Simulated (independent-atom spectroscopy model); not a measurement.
Simulated ion backscattering from a thin film (Rutherford cross sections with L'Ecuyer screening, mean atomic weights, no energy loss or resonances); ideal resolution, and atoms about as light as the ion give no peak. Conditions: 1.5 MeV ⁴He ions, scattering angle 150°.

Task: Which composition gives this spectrum?

```tsv
energy (keV)	relative intensity
859	8.3
1221	51.9
1360	100.0
```

In this model the signal per atom, relative to the largest, is 0.0416 for the peak at 859, 0.260 for the peak at 1221, 1.00 for the peak at 1360.

A. EuAlGe
B. EuAl₂Ge
C. Eu₂Al₂Ge₃
D. EuAl₂Ge₂

Result: D. Assignments: 859 Al, 1221 Ge, 1360 Eu. Intensity over signal per atom gives Al 8.3/0.0416 ≈ 200, Ge 51.9/0.260 ≈ 200, Eu 100.0/1.00 ≈ 100, in the ratio 2 : 2 : 1.
